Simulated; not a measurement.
# Sn2PbSe3 and its competing phases

All numbers below come from an electronic-structure code, DFT PBE, scalar-relativistic, plane waves, PAW. Settings: cutoff 420 eV, Γ-centred meshes spaced at most about 0.3 Å⁻¹ (2π included), Gaussian smearing. No spin polarisation.

Formation energies are uncorrected and refer to the elements' standard structures at the same level. The references include grey tin.

Temperature and zero-point effects are left out. Weakly bound directions are ill-defined at this level, which has no dispersion term (SnSe Pnma). Spin–orbit coupling, which can matter for Pb, is left out. The reference form of Se is held partly by dispersion forces, which this level lacks.

The competitors are the elements and 6 reference phases of this chemical system (from databases or known types: PbSe, Sn3Pb, SnPb, SnPb3, SnSe, SnSe2), relaxed at the same level; other known phases may be missing.

The candidate was reached from: Sn and Pb ordered on rock salt sites.

```
Sn Pb Se
1.0
    -2.16306    2.16306    9.17506
     2.16306   -2.16306    9.17506
     2.16306    2.16306   -9.17506
Sn Pb Se
2 1 3
Direct
  0.83278 0.83278 0.00000
  0.16722 0.16722 0.00000
  0.50000 0.50000 0.00000
  0.00000 0.00000 0.00000
  0.66948 0.66948 0.00000
  0.33053 0.33053 0.00000
```

The lowest competing mixture at this composition:

```
phase      space group             source  share of atoms  ΔE_f (eV/atom)
 PbSe  Fm-3m (No. 225)  Materials Project          0.3333          -0.565
 SnSe    Pnma (No. 62)                COD          0.6667          -0.439
```

Q: What are the hull's energy here, the candidate's formation energy and its margin?

A: The hull lies at -0.481 eV/atom, the weighted sum of the last column. The candidate has -0.473 eV/atom, which is 8 meV/atom above it. The candidate matches no cell in the subsets of the Crystallography Open Database and the Materials Project at hand. Such a margin is small enough for a metastable phase. Whether it is a true minimum wasn't tested by phonons.
